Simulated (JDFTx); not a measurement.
System: ZnPt(100) (P4/mmm bulk; lattice of mp-894, not re-optimised at this level), 1x1 cell of 7 atoms in 7 planes (Zn outermost, slab composition Zn4Pt3), area 9.96 Å² a face, 8.4 Å between the outermost planes in a cell 24.6 Å high; k mesh 8×6×1, Fermi width 0.01 Ha, no spin polarisation. Whether this polymorph is the ambient one wasn't checked.

Profiles through the double layer of this slab, charged, in CANDLE, water, 1 M NaCl; PBE, GBRV ultrasoft potentials, plane waves to 20/100 Ha, a modified build of JDFTx. z is the height above the outermost atoms, φ the plane-averaged electrostatic potential energy of an electron (zero in the bulk liquid), ρ_b the bound charge of solvent and ions, s the cavity shape function (0 in the solid, 1 in the liquid).

```
z (Å)  n (e/Å³)     s  φ (eV)  ρ_b (10⁻³ e/Å³)
-----  --------  ----  ------  ---------------
0.83     0.1159  0.00  -1.791            -0.02
1.29     0.0311  0.00  -1.041            -1.35
1.74     0.0089  0.01  -0.251            -6.89
2.20     0.0025  0.12  -0.060            -1.75
2.65     0.0007  0.38  -0.036             0.33
3.11     0.0002  0.67  -0.028             0.12
3.56     0.0001  0.92  -0.023             0.03
4.02     0.0000  1.00  -0.020             0.00
4.47     0.0000  1.00  -0.017             0.00
4.93     0.0000  1.00  -0.015            -0.01
5.39     0.0000  1.00  -0.013            -0.01
5.84     0.0000  1.00  -0.011            -0.01
6.30     0.0000  1.00  -0.009            -0.01
6.75     0.0000  1.00  -0.008             0.00
7.21     0.0000  1.00  -0.007             0.00
7.66     0.0000  1.00  -0.006             0.00
```

Task: Is the electrode positively or negatively charged, and roughly by how much?

Result: Positively: σ = 7.0 μC/cm² per face. The liquid's bound charge is of the opposite sign overall, and far from the surface φ decays with the screening length (3.0 Å).
